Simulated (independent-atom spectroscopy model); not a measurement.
# Simulated characterisation of Fe

Density 7.87 g/cm³ (nominal value); formula mass 55.9 g/mol; mass fractions Fe 100.0 %.

**Photoelectron survey.** Simulated survey. Each area is atoms × Dirac-Hartree-Slater cross section × dipole angular factor (unpolarised light) × TPP-2M mean free path, with flat transmission and tabulated elemental binding energies, so there are no chemical shifts. The TPP-2M gap parameter is set to 0, which shortens the paths if the solid is an insulator. Listed are full shells bound by more than 14 eV, with kinetic energy above 150 eV and area above 1 % of the strongest (a doublet is listed only if both partners pass the cuts on binding and kinetic energy, and then whole if its stronger partner passes 1 %); Auger lines and the 2s levels of N, O and F are left out, and shallow levels are bands in real solids.

Conditions: photon energy 1486.7 eV, 60° between source and analyser.

| binding energy (eV) | assignment | relative intensity |
| --- | --- | --- |
| 52.7 | Fe 3p | 24.8 |
| 91.3 | Fe 3s | 11.3 |
| 706.8 | Fe 2p3/2 | 100.0 |
| 719.9 | Fe 2p1/2 | 51.1 |
| 844.6 | Fe 2s | 39.3 |

**Photon attenuation.** Computed as the mass-weighted sum of elemental attenuation coefficients from the Elam tables.

| hν (keV) | μ/ρ (cm²/g) | half-value layer (mm) | photo (%) | coherent (%) | incoherent (%) |
| --- | --- | --- | --- | --- | --- |
| 5 | 139.8 | 0.00630 | 98.2 | 1.7 | 0.0 |
| 30 | 8.177 | 0.108 | 94.9 | 3.5 | 1.6 |
| 37.9 | 4.223 | 0.209 | 92.2 | 4.6 | 3.2 |
| 40 | 3.629 | 0.243 | 91.4 | 4.9 | 3.7 |
| 50 | 1.957 | 0.450 | 86.7 | 6.4 | 6.9 |
| 100 | 0.3717 | 2.37 | 55.0 | 10.1 | 34.9 |
| 122.1 | 0.2619 | 3.36 | 42.2 | 10.0 | 47.8 |
| 192 | 0.1514 | 5.82 | 18.2 | 7.4 | 74.4 |
| 200 | 0.1461 | 6.03 | 16.7 | 7.1 | 76.3 |
| 661.7 | 0.07346 | 12.0 | 1.2 | 1.4 | 97.5 |

**Photon attenuation.** Computed as the mass-weighted sum of elemental attenuation coefficients from the Elam tables.

```tsv
hν (keV)	μ/ρ (cm²/g)	half-value layer (mm)	photo (%)	coherent (%)	incoherent (%)
10	170.7	0.00516	99.2	0.7	0.1
17.48	37.41	0.0235	98.1	1.6	0.3
50	1.957	0.450	86.7	6.4	6.9
80	0.5952	1.48	68.2	9.4	22.4
100	0.3717	2.37	55.0	10.1	34.9
102	0.3579	2.46	53.7	10.2	36.1
122.1	0.2619	3.36	42.2	10.0	47.8
139	0.2167	4.06	34.2	9.5	56.3
150	0.1964	4.48	29.8	9.1	61.1
336	0.1030	8.55	5.1	3.7	91.2
```

**X-ray optical constants.** With n = 1 − δ + iβ, δ and β are computed by summing Henke factors over the formula unit; they are rough near edges. The attenuation length counts photoabsorption alone, and no critical angle is given where β exceeds 0.3 δ.

```csv
hν (eV),δ,β,attenuation length (μm),critical angle (°)
277,1.193e-02,4.582e-03,0.0777,–
295,1.071e-02,3.812e-03,0.0877,–
2293.2,2.891e-04,3.785e-05,1.14,1.38
2984.3,1.691e-04,1.431e-05,2.31,1.05
3630,1.131e-04,6.900e-06,3.94,0.862
5414.7,4.931e-05,1.545e-06,11.8,0.569
5690,4.438e-05,1.284e-06,13.5,0.540
9251.7,1.758e-05,1.760e-06,6.06,0.340
21200,3.425e-06,7.684e-08,60.6,0.150
22162.9,3.132e-06,6.465e-08,68.9,0.143
```

The total electron density is 2.21 per Å³.

**Photoelectron survey.** Simulated without chemical shifts from Dirac-Slater cross sections, dipole angular factors and TPP-2M paths; analyser transmission is flat. The TPP-2M gap parameter is set to 0, which shortens the paths if the solid is an insulator. Listed are full shells bound by more than 14 eV, with kinetic energy above 150 eV and area above 1 % of the strongest (a doublet is listed only if both partners pass the cuts on binding and kinetic energy, and then whole if its stronger partner passes 1 %); Auger lines and the 2s levels of N, O and F are left out, and shallow levels are bands in real solids.

Conditions: photon energy 1486.7 eV, 54.7° between source and analyser.

| binding energy (eV) | assignment | relative intensity |
| --- | --- | --- |
| 52.7 | Fe 3p | 24.8 |
| 91.3 | Fe 3s | 10.9 |
| 706.8 | Fe 2p3/2 | 100.0 |
| 719.9 | Fe 2p1/2 | 51.2 |
| 844.6 | Fe 2s | 38.1 |
